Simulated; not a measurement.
ZrO:
```cif
data_O3Zr3
_chemical_formula_sum 'Zr3 O3'
_space_group_name_H-M_alt 'P 1'
_space_group_IT_number 1
_cell_length_a 5.24836
_cell_length_b 5.24836
_cell_length_c 3.16591
_cell_angle_alpha 90.000
_cell_angle_beta 90.000
_cell_angle_gamma 120.000
loop_
_space_group_symop_operation_xyz
  'x, y, z'
loop_
_atom_site_label
_atom_site_type_symbol
_atom_site_fract_x
_atom_site_fract_y
_atom_site_fract_z
_atom_site_occupancy
Zr1 Zr 0.00000 0.00000 0.00000 1
Zr2 Zr 0.33333 0.66667 0.50000 1
Zr3 Zr 0.66667 0.33333 0.50000 1
O1 O 0.40670 0.00000 0.00000 1
O2 O 0.59330 0.59330 0.00000 1
O3 O 0.00000 0.40670 0.00000 1
```

Relaxed with PBEsol.

### Question
Decompose the optical modes at the zone centre into irreducible representations, and say which are infrared and Raman allowed.

### Answer
Point group -6m2: Γ_opt = A1' + A1'' + A2' + 2A2'' + 4E' + E''. Infrared: A2'', E'. Raman: A1', E', E''.

### Question
Assign frequencies (DFPT, the unnamed program at the PBEsol level (PAW)).

### Answer
A2'' 189, E' 235, A1'' 235, E' 274, E' 418, A1' 446, E'' 450, E' 491, A2'' 512, A2' 534 cm⁻¹.

Space group P-62m. The start of the workflow was typed in or built on a structure type; neither database checked (COD, Materials Project) lists it. COD files the formula under space group No. 225. Its standing as an ambient phase is unchecked. The PBEsol relaxation kept the symmetry of its start; whether a distortion lowers the energy is not shown. No spin polarisation was allowed. A small band overlap can be real or an error of a semilocal functional. As this level gives no gap, phonon frequencies hold no LO–TO term and depend on the k-mesh and smearing (Fermi–Dirac, 0.1 eV here).

Potentials: the earlier of the program's two PAW sets. The files were generated under PBE; for other functionals the program regenerates the frozen cores, and for LDA and PBEsol the local potential too.
